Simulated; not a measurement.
The relaxation started from an entry of Materials Project.

A relaxed structure of K2NaMnF6. Calculation: r2SCAN (plane waves to 500 eV, PAW, scalar-relativistic).

```xyz
10
Lattice="-2.8767 2.8767 4.2888 2.8767 -2.8767 4.2888 2.8767 2.8767 -4.2888" Properties=species:S:1:pos:R:3 pbc="T T T"
K      2.8767     0.0000     2.1444
K      0.0000     2.8767     2.1444
Na     0.0000     0.0000     4.2888
Mn     0.0000     0.0000     0.0000
F     -1.5623     1.5623     4.2888
F      1.5623    -1.5623     4.2888
F      1.3144     1.3144     0.0000
F      1.5623     1.5623     4.2888
F      0.0000     0.0000     6.4956
F      0.0000     0.0000     2.0820
```

**Question.** Determine the symmetry and give the standard cell with its independent sites.

**Answer.** Space group I4/mmm (No. 139); a = b = 5.7534 Å, c = 8.5776 Å, α = β = γ = 90.00°

```tsv
atom	site	symmetry	x	y	z
K	4d	-4m2	0.0000	0.5000	0.2500
Na	2b	4/mmm	0.0000	0.0000	0.5000
Mn	2a	4/mmm	0.0000	0.0000	0.0000
F	8h	m.2m	0.2285	0.2285	0.0000
F	4e	4mm	0.0000	0.0000	0.2427
```

**Question.** Give the shortest distances between elements (the closest pairs, up to four, under 3.6 Å).

**Answer.** F–Mn 1.86 Å; F–Na 2.21 Å; F–F 2.63 Å; F–K 2.88 Å.

Volume per atom: 14.20 Å³
Band gap: 1.11 eV, indirect (valence top at Γ, conduction bottom at P) (no spin-orbit coupling)
Magnetic moment: net 0.40 μB/atom, ferromagnetic

Spin state reached: ferromagnetic (net 0.40 μB/atom), from parallel starting moments; other spin orders were not run from this start. No Hubbard U is applied.

The run could not lose the symmetry of its start.
